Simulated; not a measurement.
A starting guess for Ru:

```
CELL_PARAMETERS angstrom
      2.70000     0.00000     0.00000
     -1.35000     2.33827     0.00000
      0.00000     0.00000     8.81816
ATOMIC_POSITIONS crystal
  Ru 0.00000 0.00000 0.00000
  Ru 0.66667 0.33333 0.25000
  Ru 0.00000 0.00000 0.50000
  Ru 0.33333 0.66667 0.75000
```

### Question
What pressure does PBE (plane waves, PAW) find here?

### Answer
-2.1 GPa.

### Question
Cell and atoms are relaxed under the start's symmetry. What changes?

### Answer
The volume shrinks by 0.7 % and the energy changes by -4 meV/atom; space group P6_3/mmc. Structure at the end of this first relaxation, on a coarse k-mesh:
```
CELL_PARAMETERS angstrom
      2.70865     0.00000     0.00000
     -1.35433     2.34576     0.00000
      0.00000     0.00000     8.70057
ATOMIC_POSITIONS crystal
  Ru 0.00000 0.00000 0.00000
  Ru 0.66667 0.33333 0.25000
  Ru 0.00000 0.00000 0.50000
  Ru 0.33333 0.66667 0.75000
```

The start of the workflow was typed in or built on a structure type. Its sites differ from those of the usual phase in this space group: another stacking or structure type. Symmetry was held in the PBE relaxation; whether a distortion lowers the energy is not shown. No spin polarisation was allowed.

Potentials: the later of the program's two PAW sets.
